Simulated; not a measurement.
Computed properties of SiC

SiC (rock salt, space group No. 225), a = b = c = 4.0333 Å, α = β = γ = 90.00°; the cell used has 2 atoms.

Space group Fm-3m (No. 225), rock salt; conventional cell a = b = c = 4.0333 Å, α = β = γ = 90.00°.

Method: PBEsol in a plane-wave PAW code. The cell and atoms are relaxed at this level. Other levels are named where they apply.

### Cell and energy

* **Volume per atom**: 8.20 Å³
* **Density**: 4.06 g/cm³
* **Formation energy from the elements (no fitted shifts)**: 0.39 eV/atom

### Electronic structure

- Electronic character: metallic (no gap)
- Density of states at the Fermi level: 0.18 states/eV per atom (mean over ±0.08 eV)

### Mechanics

- Bulk modulus (Birch–Murnaghan fit): 257 GPa
- Pressure derivative B′: 4.4
- Elastic constants (relaxed ions, GPa): C11 = 429, C12 = 173, C44 = 323
- Mechanical stability: stable (all eigenvalues of C positive)
- Hill bulk and shear moduli: 258 and 223 GPa
- Young's modulus: 519 GPa
- Poisson's ratio: 0.17
- Debye temperature from the elastic constants: 1200 K

### Phonons

- Highest zone-centre frequency: 420 cm⁻¹
- Zone-centre stability: no imaginary mode at Γ

This is a known high-pressure phase of the composition, computed here at zero pressure and temperature. Symmetry was held in the PBEsol relaxation. Its formation energy is positive at this level, so the cell may be metastable or incomplete. As this level gives no gap, shear constants depend on the k-mesh and smearing (Fermi–Dirac, 0.1 eV here). As this level gives no gap, phonon frequencies hold no LO–TO term and depend on the k-mesh and smearing (Fermi–Dirac, 0.1 eV here). On the denser mesh and wider smearing of the elastic run this cell carries a stress of 0.3 GPa. The references are the lowest solids computed at this level, not always the standard phases.

Potentials: the later of the program's two PAW sets.
